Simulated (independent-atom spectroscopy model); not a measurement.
# NaNd₂OsO₆: ion backscattering

Material: NaNd₂OsO₆, density 7.616 g/cm³ (from a DFT-relaxed cell). Simulated ion backscattering from a thin film (Rutherford cross sections with L'Ecuyer screening, mean atomic weights, no energy loss or resonances); ideal resolution, and atoms about as light as the ion give no peak.

Conditions: 2 MeV ⁴He ions, scattering angle 170°.

```
energy (keV)  assignment  relative intensity  kinematic factor  cross section (b/sr)
         725           O                 4.8            0.3625                0.0741
         995          Na                 1.6            0.4974                 0.150
        1791          Nd               100.0            0.8957                  4.67
        1840          Os                79.9            0.9199                  7.47
```

Task: How do the shares of the listed intensity compare with the atomic fractions?

Result: Nd: 53.7 % of the intensity, 20.0 % of the atoms; Os: 42.9 % of the intensity, 10.0 % of the atoms; O: 2.6 % of the intensity, 60.0 % of the atoms; Na: 0.9 % of the intensity, 10.0 % of the atoms. The Rutherford cross section grows roughly as Z².
